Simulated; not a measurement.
How far is this YF2 from the hull?

These are results of DFT PBE, scalar-relativistic, plane waves, PAW, not measurements. All cells share a 420 eV cutoff and Γ-centred k meshes spaced at most about 0.3 Å⁻¹ (about 0.25 or finer for metals, 2π included). No spin polarisation.

The zero of energy is the elements' standard structures at the same level (F₂ as a molecule); no fitted shifts are applied.

Temperature and zero-point effects are left out. In YF2 R-3m an odd number of electrons in the primitive cell allows no gap without spin; a larger cell or a magnetic state could open one. A magnetic state wasn't ruled out in cells without spin, among them YF2 R-3m.

The competitors are the elements and 2 reference phases of this chemical system (from databases or known types: YF, YF3), relaxed at the same level; other known phases may be missing.

The candidate was reached from: random cell.

```cif
data_structure
_symmetry_space_group_name_H-M 'R-3m:H'
_symmetry_Int_Tables_number 166
_cell_length_a 3.9010
_cell_length_b 3.9010
_cell_length_c 12.2183
_cell_angle_alpha 90.000
_cell_angle_beta 90.000
_cell_angle_gamma 120.000
_cell_volume 161.03
loop_
_atom_site_label
_atom_site_type_symbol
_atom_site_symmetry_multiplicity
_atom_site_Wyckoff_symbol
_atom_site_fract_x
_atom_site_fract_y
_atom_site_fract_z
_atom_site_occupancy
Y1 Y 3 b 0.33333 0.66667 0.16667 1
F1 F 6 c 0.66667 0.33333 0.20979 1
```

The lowest competing mixture at this composition:

| phase | space group | source | share of atoms | ΔE_f (eV/atom) |
| --- | --- | --- | --- | --- |
| Y | - | element | 0.1111 | 0.000 |
| YF3 | Pnma (No. 62) | COD | 0.8889 | -4.114 |

Problem. What are the hull's energy here, the candidate's formation energy and its margin?

Solution. The hull lies at -3.657 eV/atom, the weighted sum of the last column. The candidate has -3.354 eV/atom, which is 0.30 eV/atom above it. The candidate matches no cell in the subsets of the Crystallography Open Database and the Materials Project at hand. A phase this far over the hull is unlikely to be made.
